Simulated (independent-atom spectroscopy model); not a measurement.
Simulated survey. Each area is atoms × Dirac-Hartree-Slater cross section × dipole angular factor (unpolarised light) × TPP-2M mean free path, with flat transmission and tabulated elemental binding energies, so there are no chemical shifts. The TPP-2M gap parameter is set to 0, which shortens the paths if the solid is an insulator. Listed are full shells bound by more than 14 eV, with kinetic energy above 150 eV and area above 1 % of the strongest (a doublet is listed only if both partners pass the cuts on binding and kinetic energy, and then whole if its stronger partner passes 1 %); Auger lines and the 2s levels of N, O and F are left out, and shallow levels are bands in real solids. Conditions: photon energy 1486.7 eV, 90° between source and analyser; density 6.889 g/cm³.

Problem. Every element of the compound shows at least one peak. Which elements are present, and in what ratio?

```
binding energy (eV)  relative intensity
               23.1                10.5
               23.8                14.6
               24.4                 5.4
               26.9                10.1
               43.8                 6.1
               92.6                11.7
              119.0                 4.5
              155.8                52.4
              157.0               100.0
              157.7                36.2
              159.3                 4.7
              162.3                78.3
              298.8                71.1
              310.6                36.1
              392.0                30.0
              440.1                83.9
              464.0                54.3
              532.0                39.4
              678.8                34.4
              805.2                 9.7
              939.0                 8.8
```

In this model the signal per atom, relative to the largest, is 0.355 for the peak at 298.8, 1.00 for the peak at 157.0, 0.197 for the peak at 532.0.

Solution. Y₂BiO₂. Assignments: 23.1 Y 4p3/2, 23.8 Bi 5d5/2, 24.4 Y 4p1/2, 26.9 Bi 5d3/2, 43.8 Y 4s, 92.6 Bi 5p3/2, 119.0 Bi 5p1/2, 155.8 Y 3d5/2, 157.0 Bi 4f7/2, 157.7 Y 3d3/2, 159.3 Bi 5s, 162.3 Bi 4f5/2, 298.8 Y 3p3/2, 310.6 Y 3p1/2, 392.0 Y 3s, 440.1 Bi 4d5/2, 464.0 Bi 4d3/2, 532.0 O 1s, 678.8 Bi 4p3/2, 805.2 Bi 4p1/2, 939.0 Bi 4s. Intensity over signal per atom gives Y 71.1/0.355 ≈ 200, Bi 100.0/1.00 ≈ 100, O 39.4/0.197 ≈ 200, in the ratio 2 : 1 : 2.
